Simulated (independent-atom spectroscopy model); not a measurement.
**LuBrO: X-ray fluorescence**

Material: LuBrO, density 7.599 g/cm³ (from a cell in the Crystallography Open Database). Simulated primary fluorescence of a thick homogeneous sample (Sherman equation, xraylib cascade cross sections); no secondary enhancement or detector response. Only a fixed set of main lines is modelled (Kα, Kβ; from Sc Lℓ, Lη, Lα, Lβ1-4,6,15, Lγ1-3; from Gd Mα and Mβ, which are rough), and Siegbahn partners within 80 eV are merged at their weighted mean. Lines under 1 keV or 0.3 % are left out.

Conditions: 59.54 keV photons, incidence 45°, take-off 45° from the surface.

```tsv
energy (keV)	assignment	relative intensity	depth (μm)
1.481	Br Lα1,2	0.35	0.69
1.582	Lu Mα1,2	0.60	0.46
6.753	Lu Lℓ	1.3	4.7
7.650	Lu Lα1,2	39.7	6.5
7.857	Lu Lη	0.77	6.9
8.607	Lu Lβ4	14.1	8.7
8.709	Lu Lβ1	37.2	9.0
8.738	Lu Lβ6	0.59	9.1
8.847	Lu Lβ3	19.8	9.4
9.048	Lu Lβ2,15	10.4	9.9
10.144	Lu Lγ1	4.5	6.0
10.490	Lu Lγ2,3	4.6	4.9
11.908	Br Kα1,2	100.0	5.9
13.290	Br Kβ1,3	20.1	7.8
13.469	Br Kβ2	1.6	8.1
```

The depth is the 1/e sampling depth of each line in this geometry.

Question: How do the shares of the listed intensity compare with the atomic fractions?

Answer: Lu: 52.2 % of the intensity, 33.3 % of the atoms; Br: 47.8 % of the intensity, 33.3 % of the atoms. Excitation, fluorescence yield and absorption in the matrix differ from line to line. No peak is listed for O (not excited, outside the range or under the cut).
